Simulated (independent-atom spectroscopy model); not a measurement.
**ErMo₆S₈: electron backscattering and penetration**

Material: ErMo₆S₈, density 6.134 g/cm³ (from a DFT-relaxed cell). Monte Carlo simulation with 6000 electron tracks, free-atom Dirac elastic cross sections and the Joy-Luo stopping power; no straggling, secondaries or channelling.

Beam tilt 30° from the normal.

```
beam (keV)  backscatter coefficient  mean exit energy / beam energy  depth holding 99 % of tracks (nm)  median deposition depth (nm)  radius holding 90 % of exits (nm)
         3                     0.37                            0.71                                 76                            21                                 40
        15                     0.38                            0.73                                910                           270                                520
        20                     0.39                            0.73                               1500                           420                                840
```

Run: 1.3 s of CPU time on 1 thread of Intel(R) Xeon(R) Processor @ 2.60GHz (shared host), peak memory 0.87 GiB.
